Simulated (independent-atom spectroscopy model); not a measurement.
Data sheet for BaSi₆ from an independent-atom model

Density 3.657 g/cm³ (from a cell in the Crystallography Open Database); formula mass 306 g/mol; mass fractions Ba 44.9 %, Si 55.1 %.

**X-ray optical constants.** With n = 1 − δ + iβ, δ and β are computed by summing Henke factors over the formula unit; they are rough near edges. The attenuation length counts photoabsorption alone, and no critical angle is given where β exceeds 0.3 δ.

```
hν (eV)          δ          β  attenuation length (μm)  critical angle (°)
  524.9  1.861e-03  4.824e-04                    0.390                3.50
    575  1.545e-03  3.585e-04                    0.479                3.18
  676.8  1.074e-03  2.093e-04                    0.696                2.65
 4510.8  3.295e-05  2.577e-06                     8.49               0.465
 5414.7  2.211e-05  2.506e-06                     7.27               0.381
  17100  2.383e-06  4.976e-08                      116               0.125
22162.9  1.412e-06  1.846e-08                      241              0.0963
```

The total electron density is 1.01 per Å³.

**Photoelectron survey.** Simulated survey. Each area is atoms × Dirac-Hartree-Slater cross section × dipole angular factor (unpolarised light) × TPP-2M mean free path, with flat transmission and tabulated elemental binding energies, so there are no chemical shifts. The TPP-2M gap parameter is set to 0, which shortens the paths if the solid is an insulator. At this photon energy non-dipole terms are ignored and TPP-2M is extrapolated. Listed are full shells bound by more than 14 eV, with kinetic energy above 150 eV and area above 1 % of the strongest (a doublet is listed only if both partners pass the cuts on binding and kinetic energy, and then whole if its stronger partner passes 1 %); Auger lines and the 2s levels of N, O and F are left out, and shallow levels are bands in real solids.

Conditions: photon energy 2984.3 eV, 45° between source and analyser.

```
binding energy (eV)  assignment  relative intensity
               14.8    Ba 5p3/2                 1.2
               17.0    Ba 5p1/2                0.64
               89.9    Ba 4d5/2                 6.5
               92.6    Ba 4d3/2                 4.6
               99.2    Si 2p3/2                 4.2
               99.8    Si 2p1/2                 2.1
              149.7       Si 2s                11.8
              178.6    Ba 4p3/2                 7.9
              192.0    Ba 4p1/2                 4.2
              253.5       Ba 4s                 3.5
              780.5    Ba 3d5/2                33.3
              795.7    Ba 3d3/2                23.3
             1063.0    Ba 3p3/2                28.5
             1137.0    Ba 3p1/2                14.4
             1293.0       Ba 3s                 9.7
             1839.0       Si 1s               100.0
```

**Photon attenuation.** Calculated by the mixture rule from the Elam, Ravel and Sieber tables (narrow beam).

```tsv
hν (keV)	μ/ρ (cm²/g)	half-value layer (mm)	photo (%)	coherent (%)	incoherent (%)
10	102.2	0.0185	98.3	1.6	0.1
10.2	96.85	0.0196	98.2	1.7	0.1
15	34.19	0.0554	96.6	3.1	0.3
16.2	27.72	0.0684	96.1	3.5	0.4
20	15.65	0.121	94.5	4.7	0.7
50	6.433	0.295	94.9	3.0	2.1
59.54	4.079	0.465	93.2	3.6	3.2
80	1.902	0.996	88.5	4.7	6.9
200	0.2519	7.52	50.0	6.8	43.3
727	0.07322	25.9	6.0	1.9	92.1
```

**X-ray fluorescence.** Calculated with the Sherman equation for a thick sample under monochromatic light: primary fluorescence only, ideal detector. Only a fixed set of main lines is modelled (Kα, Kβ; from Sc Lℓ, Lη, Lα, Lβ1-4,6,15, Lγ1-3; from Gd Mα and Mβ, which are rough), and Siegbahn partners within 80 eV are merged at their weighted mean. Lines under 1 keV or 0.3 % are left out.

Conditions: 15 keV photons, incidence 30°, take-off 60° from the surface.

```tsv
energy (keV)	assignment	relative intensity	depth (μm)
1.740	Si Kα1,2	5.8	1.4
3.954	Ba Lℓ	2.9	4.6
4.331	Ba Lη	1.5	5.7
4.465	Ba Lα1,2	100.0	6.1
4.827	Ba Lβ1	68.9	7.3
4.897	Ba Lβ3,4	37.4	7.5
4.994	Ba Lβ6	1.1	7.8
5.157	Ba Lβ2,15	21.7	8.4
5.531	Ba Lγ1	9.0	5.9
5.804	Ba Lγ2,3	6.2	5.4
```

The depth is the 1/e sampling depth of each line in this geometry.
